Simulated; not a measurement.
Ti$_{2}$N (anti-anatase, space group No. 141), DFT-LDA with PAW potentials, all energies at zero smearing, with the estimated change up to a 700 eV cutoff added, with one set of potentials and settings (totals compare only within such a set). Cell of 6 atoms (4 Ti, 2 N): -10558.003 eV.

```json
[
 {"element": "Ti", "reference phase": "P6/mmm, 3 atoms in the cell", "E (eV/atom)": "-2450.3259"},
 {"element": "N", "reference phase": "P4_2/mnm, 4 atoms in the cell", "E (eV/atom)": "-373.6497"}
]
```

Formation energy per atom, worked out: (-10558.003 − 4×(-2450.3259) − 2×(-373.6497))/6 = -1.567 eV/atom (-151 kJ per mol of atoms), at 0 K, without zero-point energy or fitted corrections.

Space group I4_1/amd (anti-anatase). The workflow started from a Materials Project entry (that database holds measured and hypothetical structures alike); the Crystallography Open Database files this formula in space group No. 141, but the cells were not matched. Whether it is the stable phase at ambient conditions was not checked. Symmetry was held in the LDA relaxation; its stability against distortions is not shown here. No spin polarisation was allowed. The references are the lowest solids computed at this level, not always the standard phases (solids in place of the gases).

Potentials: the later of the program's two PAW sets.
